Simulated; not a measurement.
## LaN, first-principles data

LaN:
```xyz
2
Lattice="0.0000 2.7733 2.7733 2.7733 0.0000 2.7733 2.7733 2.7733 0.0000" Properties=species:S:1:pos:R:3 pbc="T T T"
N      1.3866     1.3866     1.3866
La     0.0000     0.0000     0.0000
```

Space group F-43m (No. 216), zinc blende; conventional cell a = b = c = 5.5466 Å, α = β = γ = 90.00°.

Method: PBEsol in a plane-wave PAW code. Structure relaxed to zero pressure with the same functional. Other levels are named where they apply.

Cell and energy:

```yaml
volume_per_atom: 21.33 Å³
density: 5.95 g/cm³
Formation energy from the elements (no fitted shifts): -1.28 eV/atom
```

Electronic structure:

```yaml
band_gap: 1.07 eV (indirect)
valence_band_maximum: at X
conduction_band_minimum: at Γ
smallest_direct_gap_on_the_standard_path: 2.22 eV
electron_effective_mass: 0.39 mₑ (isotropic)
Electron effective mass with spin–orbit coupling: 0.39 mₑ (isotropic)
Hole effective mass with spin–orbit coupling: 0.69, 1.00, 1.00 mₑ (principal values)
HSE06 gap on the PBEsol cell: 2.20 eV
Gap with spin–orbit coupling: 0.97 eV
```

Mechanics:

```yaml
Bulk modulus (Birch–Murnaghan fit): 91.8 GPa
Pressure derivative B′: 3.6
Elastic constants (relaxed ions, GPa): C11 = 104, C12 = 86.0, C44 = 30.4
mechanical_stability: stable (all eigenvalues of C positive)
hill_bulk_and_shear_moduli: 91.8 and 18.6 GPa
Young's modulus: 52.2 GPa
Poisson's ratio: 0.41
debye_temperature_from_the_elastic_constants: 215 K
Piezoelectric stress constants (proper, relaxed ions, C/m²): e14 = e25 = e36 = -0.30
```

Dielectric response:

```yaml
Electronic dielectric constant ε∞ (DFPT): 8.46
Static dielectric constant ε0 (ions relaxed, cell fixed): 18.9
Born charges (a third of the trace): N -3.68, La +3.68 e
Largest static χ(2) component: 350 pm/V
```

Phonons:

```yaml
Highest zone-centre frequency (without LO–TO term): 343 cm⁻¹
zone_centre_stability: no imaginary mode at Γ
dynamical_stability_on_the_path: stable (no imaginary branch)
zero_point_energy: 45.9 meV/atom
Vibrational entropy at 300 K: 28.5 J/(K·mol of atoms)
```

The start of the workflow was typed in or built on a structure type; neither database checked (COD, Materials Project) lists it. COD files the formula under space group No. 225. Its standing as an ambient phase is unchecked. Symmetry was held in the PBEsol relaxation. Signs of piezoelectric constants follow the polarity of the cell as given. The references are the lowest solids computed at this level, not always the standard phases (solids in place of the gases). Spin–orbit coupling is left out wherever it is not named.

Potentials: the earlier of the program's two PAW sets. The files were generated under PBE; for other functionals the program regenerates the frozen cores, and for LDA and PBEsol the local potential too.
